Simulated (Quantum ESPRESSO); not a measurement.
# Electric field gradients in KHF₂ (changed cell)

```xyz
8
Lattice="-2.7715 2.7715 3.4199 2.7715 -2.7715 3.4199 2.7715 2.7715 -3.4199" Properties=species:S:1:pos:R:3 pbc="T T T"
K      0.0000     0.0000     5.1298
K      0.0000     0.0000     1.7099
H      0.0000     2.7715     0.0000
H      2.7715     0.0000     0.0000
F      1.9615    -0.8100     3.4199
F      0.8100     3.5815     0.0000
F      0.8100     1.9615     3.4199
F      1.9615     0.8100     0.0000
```
The cell was made here from a computed Materials Project entry: strained by +2 % along the unique axis and by -1 % across it, atoms relaxed (PBE without dispersion, pw.x of a modified build of Quantum ESPRESSO, symmetry kept). The parent is KHF2 in I4/mcm; whether this form has been observed was not checked. Stability against distortions was not tested.

Computed: field gradients by a PBE PAW density (pw.x of Quantum ESPRESSO, JTH datasets) with the all-electron reconstruction of Petrilli and co-workers, 30 Ha, k-mesh 6×6×6 through Γ.

| site | site symmetry | Vzz (10²¹ V/m²) | η_Q | ∣C_Q∣ (MHz) |
|---|---|---|---|---|
| K (atoms 1, 2) | 422 | -0.53 | 0.00 | 0.75 (³⁹K) |
| H (atoms 3, 4) | mmm | 0.74 | 0.05 | 0.051 (²H) |
| F (atoms 5, 6, 7, 8) | m2m | 10.08 | 0.10 | – |

Quadrupole moments taken as inputs (sizes, barn, from the tables of PySCF and pymatgen): ³⁹K 0.0585, ²H 0.00286.

Principal values are ordered |Vxx| ≤ |Vyy| ≤ |Vzz|, η = (Vxx − Vyy)/Vzz, and C_Q = eQVzz/h is given by its size. Cores are frozen. Against all-electron runs on small test molecules, this scheme's |Vzz| missed by +10 % on K, −3 to +1 % on H, −6 to +4 % (−29 % in KF) on F.
